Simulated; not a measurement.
A comparison from first-principles data. A storage capacitor needs a fixed capacitance, and at a given film thickness the permittivity sets the area; how thin a film may be depends on its barriers, which grow with the gap.

sapphire serves as the reference. Film 6 nm, capacitance 8 fF, 0.6 V across it, a pillar 20 nm in diameter (0.0628 μm around).

Levels of theory: ε₀: LDA, linear response, mean over directions (which differ by under 30 %); gap: HSE06, on its own or a semilocal cell; the largest Born charge: LDA, a third of the trace, mean by element; E above lowest phase: r²SCAN, against the lowest phase of the formula computed here. Cells of the HSE06 gaps: the r²SCAN cell for GaN, TiO2 (C2/m, mS24), Si3N4 (I-43d, cI28); its own cell for BaHfO3, AlN, β-Ga2O3, sapphire, LiTaO3, ZnS.

Runs started from generated or typed cells of the structure named: GaN; BaHfO3 (for some of its values); AlN; sapphire (for some of its values); ZnS. No claim is made that these are known or stable phases: TiO2 (C2/m, mS24); Si3N4 (I-43d, cI28). Over 15 meV/atom above the lowest phase of their formula at hand: Si3N4 (I-43d, cI28) (100 meV/atom, r²SCAN). Spin–orbit coupling is left out unless named; in separate runs it moves the gap by BaHfO3 −0.09 eV (r²SCAN); it moves the gap of GaN, β-Ga2O3 by under 0.05 eV; no shift is given for LiTaO3.

| crystal | ε₀ (static) | E_g (eV) | largest Born charge (e) | E above lowest phase (meV/atom) |
|---|---|---|---|---|
| GaN (wurtzite) | 10.1 | 3.20 | 2.6 | 0 |
| BaHfO3 (cubic perovskite) | 46.9 | 5.18 | 5.9 | – |
| TiO2 (C2/m, mS24) | 29.4 | 4.38 | 5.9 | 2 |
| AlN (wurtzite) | 8.53 | 5.62 | 2.6 | 0 |
| Si3N4 (I-43d, cI28) | 9.42 | 5.51 | 3.4 | 100 |
| β-Ga2O3 | 11.4 | 4.17 | 3.1 | 0 |
| sapphire (α-Al2O3), reference | 10.0 | 8.16 | 3.0 | 0 |
| LiTaO3 (R3c) | 38.6 | 5.40 | 7.3 | – |
| ZnS (zinc blende) | 8.82 | 3.28 | 1.9 | 0 |

Working rules: C/A = 8.854 ε₀/t; height = C/(C/A)/perimeter; equivalent oxide thickness = 3.9 t/ε₀; charge = (C/A) × V, with 1 fF·V/μm² = 0.1 μC/cm².

Work out capacitance, pillar height, EOT and charge for Si3N4 (I-43d, cI28).


C/A = 8.854 × 9.42/6 = 13.90 fF/μm²; pillar height: 8/13.90/0.0628 = 9.2 μm; EOT: 3.9 × 6/9.42 = 2.48 nm; charge: 0.1 × 13.90 × 0.6 = 0.83 μC/cm².

Which order results for pillar height (lowest first)?

The same steps for every row:

| crystal | capacitance (fF/μm²) | pillar height (μm) | EOT (nm) | charge (μC/cm²) |
|---|---|---|---|---|
| GaN (wurtzite) | 14.90 | 8.5 | 2.32 | 0.89 |
| BaHfO3 (cubic perovskite) | 69.21 | 1.8 | 0.50 | 4.2 |
| TiO2 (C2/m, mS24) | 43.38 | 2.9 | 0.80 | 2.6 |
| AlN (wurtzite) | 12.59 | 10 | 2.74 | 0.76 |
| Si3N4 (I-43d, cI28) | 13.90 | 9.2 | 2.48 | 0.83 |
| β-Ga2O3 | 16.82 | 7.6 | 2.05 | 1.0 |
| sapphire (α-Al2O3), reference | 14.76 | 8.6 | 2.34 | 0.89 |
| LiTaO3 (R3c) | 56.96 | 2.2 | 0.61 | 3.4 |
| ZnS (zinc blende) | 13.02 | 9.8 | 2.65 | 0.78 |

In order of pillar height, lowest first: BaHfO3 (1.8 ± 0.25), LiTaO3 (2.2 ± 0.30), TiO2 (C2/m, mS24) (2.9 ± 0.39), β-Ga2O3 (7.6 ± 1.0) ≈ GaN (8.5 ± 1.1) ≈ sapphire (8.6 ± 1.2) ≈ Si3N4 (I-43d, cI28) (9.2 ± 1.2) ≈ ZnS (9.8 ± 1.3) ≈ AlN (10 ± 1.4). The ± follows from allowances picked for this note (ε₀ 12 %, 6 % for the model), carried to first order and added in quadrature; ≈ joins neighbours closer than their two ± added in quadrature. At the edge of that rule, so that a last digit could turn the call: LiTaO3 and BaHfO3. 3 of the 8 others clearly beat the reference on this figure.

How does ε₀ go with the largest Born charge in this set, and what is the usual reason?

ε₀ rises with the largest Born charge in these rows (rank correlation 0.81 over 9 rows). The usual reason: anomalous Born charges, from d–p hybridisation, enter squared.

ε₀ near a polar instability depends steeply on volume, functional and temperature; interfacial dead layers lower it in films, and curvature is ignored. HSE06 gaps come from coarse meshes and special points. Where several phases of a formula are at hand, those over 0.1 eV/atom above the lowest were not drawn (by r²SCAN where it compared them, else by the largest value; a layered or molecular lowest phase counts only with a dispersion term); other phases could lie lower still. Crystals of Pb, Bi, Tl or Hg, those whose gap spin–orbit coupling moves by over 0.3 eV, and those of Te, I or Sb with no such test at hand were not drawn. Rows were sampled with a lean to familiar crystals, related or not, whatever their agreement with measurement; tables with many equal figures were not kept. Limits of the draw: gap over 2.8 eV, ε₀ of 8 to 250, no mode under 5 cm⁻¹; for ε, a gap over 0.5 eV at its level, values under 300, no layered crystals; no unfamiliar magnets, and cubic perovskites only if shown or known to be stable. As a rule kept out of such tables: 4f compounds, open-shell compounds run without a Hubbard term, cells found unstable in the tests at hand, cells close to a higher symmetry, and runs set to a pressure or over 12 % in volume from the crystal's fullest run. A dash marks a value that is not given here.
